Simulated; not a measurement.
GaN:
```
CELL_PARAMETERS angstrom
      3.18261     0.00000     0.00000
     -1.59131     2.75622     0.00000
      0.00000     0.00000    10.37036
ATOMIC_POSITIONS crystal
  Ga 0.00000 0.00000 0.00059
  Ga 0.00000 0.00000 0.50059
  Ga 0.66667 0.33333 0.75025
  Ga 0.33333 0.66667 0.25025
  N  0.00000 0.00000 0.81247
  N  0.00000 0.00000 0.31247
  N  0.66667 0.33333 0.56232
  N  0.33333 0.66667 0.06232
```

Relaxed with HSE06. Special points in fractions of this cell's reciprocal vectors: Γ (0.000, 0.000, 0.000); M (0.500, 0.000, 0.000); K (0.333, 0.333, 0.000); A (0.000, 0.000, 0.500); L (0.500, 0.000, 0.500); H (0.333, 0.333, 0.500).

List the band energies nearest the valence-band maximum at these points for the unnamed program at the HSE06 level (PAW).

In eV from the valence-band maximum; about four levels below and three above (degenerate sets whole), none deeper than 8.9 eV; points with the same levels are listed once.

```json
[
 {"k": "Γ", "below": "-0.55 -0.55 -0.01 0.00 0.00", "above": "3.10 5.42 5.76"},
 {"k": "M", "below": "-2.08 -2.00 -1.37 -1.06", "above": "4.97 5.32 6.80"},
 {"k": "K", "below": "-3.22 -2.32 -2.32 -1.59", "above": "7.23 7.23 7.91"},
 {"k": "A", "below": "-0.17 -0.17 -0.17 -0.17", "above": "4.27 4.27 5.93 5.93"},
 {"k": "L", "below": "-1.99 -1.99 -1.38 -1.38", "above": "5.60 5.60 6.57 6.57"},
 {"k": "H", "below": "-2.35 -2.35 -2.08 -2.08", "above": "6.79 6.79 8.81 8.81"}
]
```

Space group P6_3mc. A made-up cell: these elements were put on the sites of a structure type. Its sites differ from those of the usual phase in this space group: another stacking or structure type. Symmetry was held in the HSE06 relaxation; its stability against distortions is not shown here. The hybrid was solved on a coarse mesh, the path and, where they were found, the r²SCAN edge points; its band edges are the extreme levels among these. Scalar-relativistic: spin–orbit coupling is off unless named, which matters more the heavier the elements.

Potentials: the later of the program's two PAW sets.
